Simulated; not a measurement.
Starting cell, hypothetical SiO2 (CdI2 type):

```xyz
6
Lattice="5.3968 0.0000 0.0000 -1.3492 2.3369 0.0000 0.0000 0.0000 5.5673" Properties=species:S:1:pos:R:3 pbc="T T T"
Si     0.0000     0.0000     0.0000
Si     1.3492     2.3369     0.0000
O      1.3492     0.7790     0.9157
O      4.0476     0.7790     0.9157
O      0.0000     1.5579     4.6515
O      2.6984     1.5579     4.6515
```

The atoms are displaced by Q × the pattern below (from a DFPT mode at M = (0.5, 0.0, 0.0), largest move 1; Q in Å), at fixed cell. (q is in reciprocal vectors of the primitive cell; the cell shown is doubled to hold the pattern.)

```csv
atom,x,y,z
O3,-0.796,-0.459,0.395
O4,0.796,0.459,-0.395
O5,-0.796,-0.459,0.395
O6,0.796,0.459,-0.395
```

Atoms not listed stay in place.

Level of theory: PBE (plane waves to 420 eV, PAW, scalar-relativistic). k mesh 7×14×6 (Γ-centred), Fermi-Dirac smearing 0.05 eV. Energies are smeared free energies. SiO2 was placed on the CdI2 prototype; in this space group it isn't among the measured cells at hand, so it is a hypothetical phase, unless it forms under other conditions; the measured ambient cells at hand have space group No. 92 or 136 or 152 or 180. SiO2 was relaxed with its symmetry unable to fall. ΔE is measured from the undisplaced structure.

```
Q (Å)   ΔE (meV/cell)
------  -------------
-0.100            638
-0.067            283
-0.033             71
0.000               0
0.033              71
0.067             283
0.100             638
```

Which DFPT wavenumber at M = (0.5, 0.0, 0.0) belongs to this mode?
(A) 291 cm⁻¹
(B) 735 cm⁻¹
(C) 429 cm⁻¹

B, 735 cm⁻¹. The curvature of the scan gives 735 cm⁻¹

(A displaced cell: forces are minus the slopes of the energy, force constants its curvatures, and phonons follow from these.)
